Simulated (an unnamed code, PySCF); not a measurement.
Task: Name substances whose values fall in all of these windows: highest occupied level -10 to -7.3 eV (CAM-B3LYP/def2-TZVPD, PySCF); atomisation energy De 210 to 280 kcal/mol (CCSD(T)/CBS(def2-TZVPPD,def2-QZVPPD), the unnamed code).

Result: Several could match; the two computed here: 

| substance | highest occupied level | atomisation energy De | conditions |
|---|---|---|---|
| H2S2 (SMILES SS) | -8.91 eV | 242.3 kcal/mol | gas phase, geometry PBE0-D3(BJ)/def2-TZVP; geometry B3LYP-D3(BJ)/def2-TZVP (unnamed code). Frozen core, no spin-orbit coupling |
| HLiO (SMILES [Li][OH]) | -7.85 eV | 211.6 kcal/mol | gas phase, geometry r2SCAN-D4/def2-TZVPD; geometry B3LYP-D3(BJ)/def2-TZVP (unnamed code). Frozen core, no spin-orbit coupling |

Stability and synthesis are not judged here.
